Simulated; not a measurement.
SrZrO3, hypothetical perovskite with the cations swapped (Sr in the oxygen octahedra, Zr on the 12-fold site):
```
CELL_PARAMETERS angstrom
      4.31459     0.00000     0.00000
      0.00000     4.31459     0.00000
      0.00000     0.00000     4.31459
ATOMIC_POSITIONS crystal
  Sr 0.00000 0.00000 0.00000
  Zr 0.50000 0.50000 0.50000
  O  0.00000 0.00000 0.50000
  O  0.50000 0.00000 0.00000
  O  0.00000 0.50000 0.00000
```

Relaxed with PBEsol. Special points in fractions of this cell's reciprocal vectors: Γ (0.000, 0.000, 0.000); X (0.000, 0.500, 0.000); M (0.500, 0.500, 0.000); R (0.500, 0.500, 0.500).

**Question.** List the band energies nearest the Fermi level at these points for DFT-PBEsol with spin–orbit coupling with PAW potentials.

**Answer.** In eV from the Fermi level; about four levels below and three above (degenerate sets whole), none deeper than 8.9 eV; points with the same levels are listed once.

```json
[
 {"k": "Γ", "below": "-0.61 -0.61 -0.61 -0.61 -0.16 -0.16", "above": "0.08 0.08 0.08 0.08"},
 {"k": "X", "below": "-2.74 -2.74 -0.09 -0.09", "above": "0.09 0.09 0.21 0.21 0.21 0.21"},
 {"k": "M", "below": "-2.65 -2.65 -1.51 -1.51", "above": "0.04 0.04 0.29 0.29"},
 {"k": "R", "below": "-0.02 -0.02 -0.02 -0.02", "above": "0.07 0.07 0.65 0.65 0.65 0.65"}
]
```

Space group Pm-3m (cubic perovskite). The workflow started from an entry of the Crystallography Open Database (COD), which files this formula under 3 space groups. With its cations swapped, this cell isn't the known perovskite, which has Zr in the octahedra and is an insulator; the swapped cell comes out as a metal. The cell was relaxed with PBEsol under the symmetry of its start. With PBEsol without spin–orbit coupling, the shear constant C44 comes out slightly negative (-5.7 GPa), which hints at a mechanical instability, though shear constants of metals are sensitive to the k-mesh and smearing. The Fermi level of the band run comes from a 7×7×7 k-mesh with 0.05 eV Gaussian smearing, so levels within a few hundredths of an eV of it could change sides on a denser mesh. The run is not spin-polarised. The volume lies well above that of the real cubic perovskite, since the large Sr ion sits in the octahedra.

Potentials: the later of the program's two PAW sets.
